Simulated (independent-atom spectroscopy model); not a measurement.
X-ray reflectivity of La₂O₃ / TaN / Si

Simulated: specular X-ray reflectivity by Parratt recursion with Névot-Croce roughness and Henke factors; no beam divergence or background; θ is the grazing angle of incidence, not 2θ. Photon energy 8047.8 eV; layers from the top.

```tsv
layer	density (g/cm³)	thickness (nm)	roughness of its top (nm)
La₂O₃	5.96	42.2	0.65
TaN	13.16	44.7	0.43
Si	2.33	substrate	0.34
```

| θ (°) | log₁₀ R |
| --- | --- |
| 0.06 | -0.02 |
| 0.07 | -0.03 |
| 0.08 | -0.03 |
| 0.09 | -0.04 |
| 0.1 | -0.04 |
| 0.11 | -0.05 |
| 0.12 | -0.05 |
| 0.13 | -0.06 |
| 0.14 | -0.06 |
| 0.15 | -0.07 |
| 0.16 | -0.07 |
| 0.17 | -0.08 |
| 0.18 | -0.08 |
| 0.19 | -0.09 |
| 0.2 | -0.10 |
| 0.21 | -0.11 |
| 0.22 | -0.12 |
| 0.23 | -0.13 |
| 0.24 | -0.14 |
| 0.25 | -0.15 |
| 0.26 | -0.17 |
| 0.27 | -0.19 |
| 0.28 | -0.21 |
| 0.29 | -0.24 |
| 0.3 | -0.28 |
| 0.31 | -0.34 |
| 0.32 | -0.43 |
| 0.33 | -0.53 |
| 0.34 | -0.63 |
| 0.35 | -0.72 |
| 0.36 | -0.90 |
| 0.37 | -1.13 |
| 0.38 | -1.08 |
| 0.39 | -0.92 |
| 0.4 | -0.93 |
| 0.41 | -1.17 |
| 0.42 | -1.88 |
| 0.43 | -1.94 |
| 0.44 | -1.22 |
| 0.45 | -1.02 |

The reflectivity stays below one half from 0.31° on. Away from its ends the grid shows 2 minima deeper than 0.02 in log₁₀ R, and log₁₀ R is -1.0 at 0.45°.
